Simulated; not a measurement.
# Formation energy of antiAuCu3-structured Ra3Ag

The computed numbers are results of PBEsol, scalar-relativistic (no spin polarisation) in a plane-wave PAW code at 600 eV, Γ-centred 6×6×6 mesh, 0.05 eV Gaussian smearing. The datasets are the program's generated set soft_2.

The structure was built from a prototype; whether the compound forms in it isn't claimed.

It takes space group Pm-3m (No. 221, cubic). Conventional cell: a = 5.756 Å, b = 5.756 Å, c = 5.756 Å, α = 90.00°, β = 90.00°, γ = 90.00°. Ra (site symmetry 4/mmm) has 8 Ra at 4.07 Å and 4 Ag at 4.07 Å as nearest neighbours. Around Ag (site symmetry m-3m) lie 12 Ra at 4.07 Å. (Shells end 15 % past the nearest neighbour.)

The elements were computed in their standard states with the same datasets, cutoff and functional (metals past bismuth relaxed, though not below 94.5 % of their measured volumes, the rest of the way estimated from pressure and bulk modulus). Total energies depend on the potentials used, so only differences within one code and one set of settings carry meaning.

Energy of the relaxed cell (4 atoms, smearing extrapolated to zero): -53077.720 eV. Elements, in eV/atom: Ra -15185.392, Ag -7522.251.

**Question.** What is the formation energy?

**Answer.** [-53077.720 − (3 × -15185.392 + 1 × -7522.251)] / 4 = 0.18 eV/atom, or 17 kJ per mole of atoms.

The value is for 0 K, without zero-point energy. A positive value means that this structure is unstable even against the elements at this level.

With 79 valence electrons in the calculation's cell and no magnetic order, the bands, two electrons each, can't all be full or empty: band theory demands a metal.

Spin–orbit coupling, which matters for such heavy elements, is left out.

Timing: 5 of the runs behind this (PBEsol single point; inputs of 4 atoms) took 15 to 50 s of wall time each (median 16 s), on 4 threads (processor not recorded). The program was a development build.
